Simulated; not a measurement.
Is this AgRu2S3 stable against decomposition?

Level of theory: DFT PBE, scalar-relativistic, plane waves, PAW. All cells share a 420 eV cutoff and Γ-centred k meshes spaced at most about 0.3 Å⁻¹ (about 0.25 or finer for metals, 2π included). No spin polarisation.

Formation energies are uncorrected and refer to the elements' standard structures at the same level.

These are static total energies at zero pressure. In AgRu2S3 P6/mmm an odd number of electrons in the primitive cell allows no gap without spin; a larger cell or a magnetic state could open one. The reference form of S is held partly by dispersion forces, which this level lacks.

The competitors are the elements and 5 reference phases of this chemical system (from databases or known types: Ag2S, Ag3S, Ag8S, AgS, RuS2), relaxed at the same level; other known phases may be missing.

The candidate was reached from: YCo3B2 type (P6/mmm).

Space group P6/mmm (No. 191). a = 6.675 Å, b = 6.675 Å, c = 2.888 Å, α = 90.00°, β = 90.00°, γ = 120.00°
```csv
atom,site,symmetry,x,y,z
Ag,1a,6/mmm,0.0000,0.0000,0.0000
Ru,2c,-6m2,0.3333,0.6667,0.0000
S,3g,mmm,0.5000,0.0000,0.5000
```

The lowest competing mixture at this composition:

```
phase     space group             source  share of atoms  ΔE_f (eV/atom)
   Ag               -            element          0.1667         -0.0048
   Ru               -            element          0.0833           0.000
 RuS2  Pa-3 (No. 205)  Materials Project          0.7500          -0.564
```

The lowest database cell of Ag (-0.0048) lies slightly below the reference, hence the non-zero entry.

**Question.** What are the hull's energy here, the candidate's formation energy and its margin?

**Answer.** The hull lies at -0.424 eV/atom, the weighted sum of the last column. The candidate has 0.331 eV/atom, which is 0.76 eV/atom above it. The candidate matches no cell in the subsets of the Crystallography Open Database and the Materials Project at hand. The margin is far too high for a likely synthesis.
